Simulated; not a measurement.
LiC (space group Immm)

```yaml
crystal:
  lattice:
    - [-1.80534, 2.41115, 2.67885]
    - [1.80534, -2.41115, 2.67885]
    - [1.80534, 2.41115, -2.67885]
  atoms:
    - { symbol: Li, position: [0.73872, 0.23872, 0.50000] }
    - { symbol: Li, position: [0.26128, 0.76128, 0.50000] }
    - { symbol: C, position: [0.87046, 0.00000, 0.87046] }
    - { symbol: C, position: [0.12954, 0.00000, 0.12954] }
```

The slice is a (001) plane (indices of the conventional cell) through the point (0.871, 0.000, 0.871) (fractional), spanned by u = [011] and v = [101] in vectors of this cell: u (3.61 Å) and v (4.82 Å, at 90° to u). It covers one period; positions are fractions (u, v).

Calculation: r2SCAN (plane waves to 500 eV, PAW, scalar-relativistic). k mesh 11×11×11. These are valence fields of a PAW run, semicore shells included where kept as valence: close to a nucleus they are smooth pseudo fields. LiC was relaxed with its symmetry unable to fall.

Question: The ELF has a maximum in the middle third of the C–C line. Where, and how high?

Answer: 0.88, 0.6 Å from C.

Question: What is the valence density on the shortest C–C line in this plane (1.25 Å), at its midpoint?

Answer: 2.82 e/Å³.

Question: Predict the map of the electrostatic potential energy of an electron, from the cell's mean on the slice.

Answer: 
```
|xxx0037888888887300xx|
|xxx0057899999987500xx|
|000037899999999873000|
|000478999999999987400|
|456789999999999998765|
|788899999999999999888|
|888899999999999999888|
|778889999999999998887|
|777788999999999988777|
|667788899999999888776|
|667788899999999888776|
|777888999999999988877|
|888889999999999998888|
|888999999999999999988|
|778899999999999999887|
|335789999999999998753|
|000268999999999986200|
|x00026899999999862000|
|xxx0047899999987400xx|
|xxx0026888888886200xx|
|xxx0026888888886200xx|
|xxx0036787777876300xx|
|xx000478777777874000x|
|000015787777778751000|
|000015787777778751000|
|xxx0047877777787400xx|
|xxx0036787777876300xx|
|xxx0026888888886200xx|
```
Scale: ten equal steps from -2.00 (start of '0') to 6.10 (end of '9'), in the order '0123456789'. Values: electrostatic potential energy of an electron, from the cell's mean, in eV. The map has 21 points along u (one character each, u = 0 at the left) and 28 along v (v = 0 in the bottom row). Points within 0.5 Å of a nucleus are blanked (x), as the pseudised field means little there. Values under -2 eV are set to -2. The zero, the cell's mean, hangs on the PAW cores.
